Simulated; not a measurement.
A cold calorimeter or bolometer resolves small energies when its absorber holds little heat, and in an insulator that falls as (T/Θ)³.

The yardstick is sapphire. A cube of 5 mm edge at 2 K; all rows have a gap at this level.

Levels of theory: Debye temperature: PBEsol, elastic tensor, Hill average; volume per atom, density: PBEsol, relaxed cell.

Runs started from generated or typed cells of the structure named: ZnSnO3; CuI; sapphire. No claim is made that these are known or stable phases: In2O3 (corundum). Spin–orbit coupling is left out unless named.

```tsv
crystal	Debye temperature (K)	V (Å³/atom)	density (g/cm³)
ZnSnO3 (R3c)	497	11.27	6.84
CuI (zinc blende)	188	26.19	6.04
In2O3 (corundum)	422	12.75	7.23
sapphire (α-Al2O3), reference	1000	8.56	3.95
```

Definitions used: C per volume = 1944 J/(K·mol)(T/Θ)³/(0.6022 V) = 3228 (T/Θ)³/V; thermodynamic noise = √(k_B T² C_total); relative noise = noise/noise_ref.

Compute C, noise and relative noise for ZnSnO3, showing the steps.


- C = 3228 × (2/497)³/11.27 = 1.867e-5 J/K per cm³
- noise: 2 × √(1.3806×10⁻²³ × 1.867e-5 × 0.125)/1.602×10⁻¹⁹ = 70860 eV
- relative noise: 70860/28490 = 2.5

Rank all rows by relative noise, lowest first.

The same steps for every row:

```tsv
crystal	C (J/K per cm³)	noise (eV)	noise (relative)
ZnSnO3 (R3c)	1.867e-5	70860	2.5
CuI (zinc blende)	1.484e-4	200000	7.0
In2O3 (corundum)	2.695e-5	85140	3.0
sapphire (α-Al2O3), reference	3.017e-6	28490	1.00
```

By relative noise (lowest first): sapphire (1.00 ± 0.060), ZnSnO3 (2.5 ± 0.15), In2O3 (corundum) (3.0 ± 0.18), CuI (7.0 ± 0.42). The ± follows from allowances picked for this note (Debye temperature 4 %, volume per atom 1 %), carried to first order and added in quadrature, each row's own inputs moving alone; ≈ joins neighbours closer than their two ± added in quadrature. On this figure 0 of 3 candidates do clearly better than the reference.

Θ comes from averaged elastic constants. Free carriers, two-level defects, nuclear spins and metal films add heat capacity that the Debye law lacks. Where several phases of a formula are at hand, those over 0.1 eV/atom above the lowest were not drawn (by r²SCAN where it compared them, else by the largest value; a layered or molecular lowest phase counts only with a dispersion term); other phases could lie lower still. The rows are a sample and no shortlist: familiar crystals first, some related and some not, whatever their agreement with measurement; tables with many equal figures were not kept. Limits of the draw: gap over 1 eV but for Si, Ge and GaAs, no magnets; for moduli and speeds, an anisotropy index under 2.5, no layered crystals; no unfamiliar magnets, and cubic perovskites only if shown or known to be stable. As a rule kept out of such tables: 4f compounds, open-shell compounds run without a Hubbard term, cells found unstable in the tests at hand, cells close to a higher symmetry, and runs set to a pressure or over 12 % in volume from the crystal's fullest run.
